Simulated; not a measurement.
**Computed properties of CdIn2O4**

CdIn2O4:
```yaml
crystal:
  lattice:
    - [0.00000, 4.65797, 4.65797]
    - [4.65797, 0.00000, 4.65797]
    - [4.65797, 4.65797, 0.00000]
  atoms:
    - { symbol: Cd, position: [0.75000, 0.75000, 0.75000] }
    - { symbol: Cd, position: [0.50000, 0.50000, 0.50000] }
    - { symbol: In, position: [0.62500, 0.12500, 0.12500] }
    - { symbol: In, position: [0.12500, 0.12500, 0.62500] }
    - { symbol: In, position: [0.12500, 0.62500, 0.12500] }
    - { symbol: In, position: [0.12500, 0.12500, 0.12500] }
    - { symbol: O, position: [0.36197, 0.36197, 0.36197] }
    - { symbol: O, position: [0.33591, 0.88803, 0.88803] }
    - { symbol: O, position: [0.36197, 0.36197, 0.91409] }
    - { symbol: O, position: [0.88803, 0.33591, 0.88803] }
    - { symbol: O, position: [0.91409, 0.36197, 0.36197] }
    - { symbol: O, position: [0.88803, 0.88803, 0.88803] }
    - { symbol: O, position: [0.36197, 0.91409, 0.36197] }
    - { symbol: O, position: [0.88803, 0.88803, 0.33591] }
```

Space group Fd-3m (No. 227), spinel; conventional cell a = 9.3159 Å, b = 9.3159 Å, c = 9.3159 Å, α = 90.00°, β = 90.00°, γ = 90.00°.

Method: the unnamed program at the PBE level (PAW). Geometry: relaxed at this level of theory. Other levels are named where they apply.

**Cell and energy**

| Item | Result |
|---|---|
| Volume per atom | 14.44 Å³ |
| Density | 6.67 g/cm³ |
| Formation energy from the elements (no fitted shifts) | -1.42 eV/atom |

**Electronic structure**

| Item | Value |
|---|---|
| Band gap | 0.92 eV (indirect) |
| Valence-band maximum | at L |
| Conduction-band minimum | at Γ |
| Smallest direct gap on the standard path | 0.98 eV |
| Electron effective mass | 0.15 mₑ (isotropic) |
| Electron effective mass with spin–orbit coupling | 0.15 mₑ (isotropic) |
| Hole effective mass with spin–orbit coupling | 1.3, 1.3, 7.2 mₑ (principal values) |
| Gap with spin–orbit coupling | 0.91 eV |

**Mechanics**

| Quantity | Result |
|---|---|
| Bulk modulus (Birch–Murnaghan fit) | 126 GPa |
| Pressure derivative B′ | 4.8 |

The cell was relaxed with PBE under the symmetry of its start. The references are the lowest solids computed at this level, not always the standard phases (solids in place of the gases). Scalar-relativistic: spin–orbit coupling is off unless named, which matters more the heavier the elements.

Potentials: the later of the program's two PAW sets.
